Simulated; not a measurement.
With LDA in a plane-wave PAW code, ZnS in the trigonal phase (P3m1; Pearson symbol hP16) relaxes to a = 3.742 Å, c = 24.516 Å. Zn on 1b has 4 nearest neighbours from 2.29 Å (tetrahedral); Zn on 1a has 4 nearest neighbours from 2.29 Å (tetrahedral); Zn on 1c has 4 nearest neighbours from 2.29 Å (tetrahedral); Zn on 1c has 4 nearest neighbours from 2.29 Å (tetrahedral). Its formation energy from the elements is -0.84 eV/atom, with no fitted shifts.

The Kohn–Sham gap is 2.16 eV (direct). The valence maximum lies at Γ and the conduction minimum at Γ. The electron mass is 0.16, 0.17, 0.17 mₑ (principal values).

The phonon dispersion is stable (no imaginary branch).

The first step of the workflow began from a Materials Project structure, measured or hypothetical; the Crystallography Open Database files this formula in space group No. 156, but the cells were not matched. It is not the phase usual at ambient conditions (space group No. 186, 216). The LDA relaxation kept the symmetry of its start. The references are the lowest solids computed at this level, not always the standard phases.

Potentials: the later of the program's two PAW sets.
